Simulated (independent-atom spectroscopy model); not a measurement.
Electron backscattering and penetration of Te₃H₉Br₁₃O₄

Material: Te₃H₉Br₁₃O₄, density 3.33 g/cm³ (from a DFT-relaxed cell). Monte Carlo simulation with 6000 electron tracks, free-atom Dirac elastic cross sections and the Joy-Luo stopping power; no straggling, secondaries or channelling.

Beam tilt 0° from the normal.

```
beam (keV)  backscatter coefficient  mean exit energy / beam energy  depth holding 99 % of tracks (nm)  median deposition depth (nm)  radius holding 90 % of exits (nm)
         2                     0.34                            0.70                                 86                            25                                 38
         5                     0.33                            0.70                                320                            95                                160
        25                     0.34                            0.72                               4100                          1200                               2200
```

Run: 0.84 s of CPU time on 1 thread of Intel(R) Xeon(R) Processor @ 2.60GHz (shared host), peak memory 0.87 GiB.
